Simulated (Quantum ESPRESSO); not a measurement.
```yaml
crystal:
  lattice:
    - [6.14945, 0.00000, 0.00000]
    - [0.00000, 6.14945, 0.00000]
    - [0.00000, 0.00000, 4.41368]
  atoms:
    - { symbol: H, position: [0.36244, 0.50000, 0.13469] }
    - { symbol: H, position: [0.00000, 0.86244, 0.13469] }
    - { symbol: H, position: [0.63756, 0.50000, 0.13469] }
    - { symbol: H, position: [0.00000, 0.13756, 0.13469] }
    - { symbol: H, position: [0.86244, 0.00000, 0.86531] }
    - { symbol: H, position: [0.50000, 0.63756, 0.86531] }
    - { symbol: H, position: [0.13756, 0.00000, 0.86531] }
    - { symbol: H, position: [0.50000, 0.36244, 0.86531] }
    - { symbol: I, position: [0.00000, 0.50000, 0.45147] }
    - { symbol: I, position: [0.50000, 0.00000, 0.54853] }
    - { symbol: N, position: [0.50000, 0.50000, 0.00000] }
    - { symbol: N, position: [0.00000, 0.00000, 0.00000] }
```
The cell comes from the Materials Project (a computed structure). It is H4IN in P4/nmm; whether this form has been observed was not checked. Stability against distortions was not tested. Forces on the atoms reach 0.25 eV/Å at this level.

A lattice sum over point charges, one formal value an element (H +1, I -1, N -3), with no Sternheimer factor, costs far less than a self-consistent run. Taken along the main axis of each site's self-consistent tensor, it gives:

| site | V along that axis, point charges (a.u.) |
|---|---|
| H (atoms 1, 2, 3, 4, 5, 6, …) | -0.722 |
| I (atoms 9, 10) | -0.002 |

**Question.** How do the values of a PBE PAW density (pw.x of a modified build of Quantum ESPRESSO, JTH datasets) with the all-electron reconstruction of Petrilli and co-workers compare?

**Answer.** 
```tsv
site	Vzz, PAW (a.u.)	PAW over point charges
H	0.293	-0.4
I	-0.260	–
```
Along that axis the sign differs on H.  Cores are frozen. Against all-electron runs on small test molecules, this scheme's |Vzz| missed by −3 to +1 % on H. I had no test against all-electron runs. Spin–orbit coupling is left out, a limit on I.
